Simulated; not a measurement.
Question: AgI (rock salt, Fm-3m) is relaxed with DFT-PBEsol with PAW potentials. What lattice parameters of the conventional cell result?

Answer: a = 5.985 Å.

Question: Is it a metal or does it have a gap at this level?

Answer: A gap of 0.38 eV, indirect.

This is a known high-pressure phase of the composition, computed here at zero pressure and temperature. The cell was relaxed with PBEsol under the symmetry of its start; whether a distortion lowers the energy is not shown. No spin polarisation was allowed. Scalar-relativistic: spin–orbit coupling is off unless named, which matters more the heavier the elements.

Potentials: the earlier of the program's two PAW sets. The files were generated under PBE; for other functionals the program regenerates the frozen cores, and for LDA and PBEsol the local potential too.
